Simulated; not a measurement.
CsAu:
```
CELL_PARAMETERS angstrom
      4.27411     0.00000     0.00000
      0.00000     4.27411     0.00000
      0.00000     0.00000     4.27411
ATOMIC_POSITIONS crystal
  Cs 0.00000 0.00000 0.00000
  Au 0.50000 0.50000 0.50000
```

Relaxed with r²SCAN. Special points in fractions of this cell's reciprocal vectors: Γ (0.000, 0.000, 0.000); X (0.000, 0.500, 0.000); M (0.500, 0.500, 0.000); R (0.500, 0.500, 0.500).

**Question.** List the band energies nearest the valence-band maximum at these points for DFT-r²SCAN with PAW potentials.

**Answer.** In eV from the valence-band maximum; about four levels below and three above (degenerate sets whole), none deeper than 8.9 eV; points with the same levels are listed once.

```
k                               below                     above
-  ----------------------------------  ------------------------
Γ       -2.58 -2.58 -2.18 -2.18 -2.18  4.36 4.36 6.85 6.85 6.85
X             -2.16 -2.16 -2.15 -0.91       1.32 4.35 4.84 4.84
M             -2.33 -2.33 -1.96 -1.15            3.85 3.85 4.87
R  -2.16 -2.16 -2.16 -1.95 -1.95 0.00            1.88 1.88 1.88
```

Space group Pm-3m (CsCl type). The first step of the workflow began from a Materials Project structure, measured or hypothetical; the Crystallography Open Database files this formula in space group No. 221, but the cells were not matched. Whether it is the stable phase at ambient conditions was not checked. Symmetry was held in the r²SCAN relaxation; whether a distortion lowers the energy is not shown. Scalar-relativistic: spin–orbit coupling is off unless named, which matters more the heavier the elements.

Potentials: the later of the program's two PAW sets.
